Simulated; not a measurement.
**Is this Sn4Ge3 stable against decomposition?**

These are results of DFT PBE, scalar-relativistic, plane waves, PAW, not measurements. All cells share a 420 eV cutoff and Γ-centred k meshes spaced about 0.3 Å⁻¹ or finer (0.25 for metals, 2π included). No spin polarisation.

Energies over the elements count from the elements' standard structures at the same level, with no fitted energy shifts. The references include grey tin.

These are static total energies at zero pressure.

The competitors are the elements and 3 reference phases of this chemical system (from databases or known types: Sn3Ge, SnGe, SnGe2), relaxed at the same level; other known phases may be missing.

The candidate was reached from: a cell proposed by chemical analogy.

Space group R-3m:H (No. 166). a = 4.139 Å, b = 4.139 Å, c = 35.660 Å, α = 90.00°, β = 90.00°, γ = 120.00°
| atom | site | symmetry | x | y | z |
| --- | --- | --- | --- | --- | --- |
| Sn | 6c | 3m | 0.3333 | 0.6667 | 0.8036 |
| Sn | 6c | 3m | 0.0000 | 0.0000 | 0.7126 |
| Ge | 6c | 3m | 0.6667 | 0.3333 | 0.7606 |
| Ge | 3a | -3m | 0.0000 | 0.0000 | 0.0000 |

Task: Into what would it decompose?

Result: Its formation energy is 0.144 eV/atom. The lowest competing mixture at this composition is this:

```tsv
phase	space group	source	share of atoms	ΔE_f (eV/atom)
Sn	-	element	0.5714	0.000
Ge	-	element	0.4286	-0.0032
```

The lowest database cell of Ge (-0.0032) lies slightly below the reference, hence the non-zero entry.

The mixture lies at -0.001 eV/atom, and the candidate lies 145 meV/atom above it. The candidate matches no cell in the subsets of the Crystallography Open Database and the Materials Project at hand. It is metastable at best. Phonons aren't part of this comparison.
